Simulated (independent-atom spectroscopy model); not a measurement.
Calculated core-loss signals from Born partial cross sections, each subshell integrated from its own tabulated edge; fine structure, white lines and giant resonances are missing. Listed are K, p, d and f edges from 35 to 3200 eV; where a pair is split by more than 0.35 of the window only the lower edge is given, and overlap of windows is ignored. Conditions: 100 keV beam, collection semi-angle 20 mrad, window 50 eV.

Task: Every element of the compound shows at least one peak. Which elements are present, and in what ratio?

| edge (eV) | relative intensity |
| --- | --- |
| 55 | 100.0 |
| 685 | 0.77 |

In this model the signal per atom, relative to the largest, is 1.00 for the peak at 55, 0.00768 for the peak at 685.

Result: LiF. Assignments: 55 Li K, 685 F K. Intensity over signal per atom gives Li 100.0/1.00 ≈ 100, F 0.77/0.00768 ≈ 100, in the ratio 1 : 1.
